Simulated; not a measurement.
A starting guess for ZrS$_{2}$:

```xyz
3
Lattice="3.6250 0.0000 0.0000 -1.8125 3.1393 0.0000 0.0000 0.0000 5.8479" Properties=species:S:1:pos:R:3 pbc="T T T"
Zr     0.0000     0.0000     0.0000
S      0.0000     2.0929     1.4737
S      1.8125     1.0464     4.3742
```

Problem. What pressure and largest force component does r²SCAN+D4 (plane waves, PAW) find here?

Solution. 1.4 GPa and 0.17 eV/Å.

Problem. Cell and atoms are relaxed under the start's symmetry. What changes?

Solution. The volume grows by 4.6 % and the energy changes by -7 meV/atom; space group P-3m1. Structure at the end of this first relaxation, on a coarse k-mesh:
```xyz
3
Lattice="3.6806 0.0000 0.0000 -1.8403 3.1875 0.0000 0.0000 0.0000 5.9307" Properties=species:S:1:pos:R:3 pbc="T T T"
Zr     0.0000     0.0000     0.0000
S      0.0000     2.1250     1.4379
S      1.8403     1.0625     4.4928
```

Symmetry was held in the r²SCAN+D4 relaxation. No spin polarisation was allowed.

Potentials: the later of the program's two PAW sets.
